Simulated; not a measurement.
## rocksalt-structured PaSi

Computed with an electronic-structure code (plane waves, PAW, 420 eV cutoff): PBEsol, scalar-relativistic, collinear spin, 10×10×10 k-mesh, Gaussian smearing of 0.05 eV. The datasets are the program's generated set soft_2.

```xyz
2
Lattice="0.0000 2.8591 2.8591 2.8591 0.0000 2.8591 2.8591 2.8591 0.0000" Properties=species:S:1:pos:R:3 pbc="T T T"
Pa    2.8591    2.8591    2.8591
Si    0.0000    0.0000    0.0000
```

The start was a prototype's sites filled with these elements, not a measured cell.

Magnetic state: non-magnetic, site spin moments none.

The cell above was scaled in volume, its shape and atoms being fixed by the lattice's symmetry. Energies are counted from the cell above.

```csv
V (Å³/atom),ΔE (meV/atom),P from the stress (GPa)
22.437,14.75,5.25
22.905,3.54,2.49
23.372,0.00,-0.01
23.839,3.38,-2.25
24.307,12.99,-4.28
```

Task: Do the energies and the pressures agree? Compare −ΔE/ΔV between neighbouring points (1 meV/Å³ = 0.1602 GPa) with the mean of their pressures.

Result: 
| interval (Å³/atom) | −ΔE/ΔV (GPa) | mean P (GPa) |
| --- | --- | --- |
| 22.44 to 22.90 | 3.8 | 3.9 |
| 22.90 to 23.37 | 1.2 | 1.2 |
| 23.37 to 23.84 | -1.2 | -1.1 |
| 23.84 to 24.31 | -3.3 | -3.3 |
They differ by 0.03 GPa at most.

Task: What do the two routes give for V0, B0 and B0′?

Result: A third-order Birch–Murnaghan fit of the energies: V0 = 23.37 Å³/atom, B0 = 118 GPa, B0′ = 4.2. A polynomial of P in ln V, with B = −dP/d ln V at P = 0: V0 = 23.37 Å³/atom, B0 = 118 GPa, B0′ = 4.2.

B0·V0 = 118.4 GPa × 23.37 Å³ = 17.27 eV/atom sets the scale: near the minimum ΔE ≈ ½ B0 V0 x², with x = V/V0 − 1, and a pressure of 1.2 GPa squeezes the volume by about 1 %. At the ends of the curve: x = −4.0 % predicts 13.7 meV/atom and the run gives 14.7; x = +4.0 % predicts 13.9 meV/atom and the run gives 13.0. The lopsidedness is anharmonic: atoms resist being pushed together more than being pulled apart.

Spin–orbit coupling, which matters for such heavy elements, is left out. The starting moments died out; a magnetic state reached from other starts isn't excluded. The run is a metal.

Time and hardware: 5 of the runs behind this (inputs of 2 atoms) needed 1.5 to 1.9 s of wall time each (median 1.6 s), on 4 threads (processor not recorded). The program was a development build.
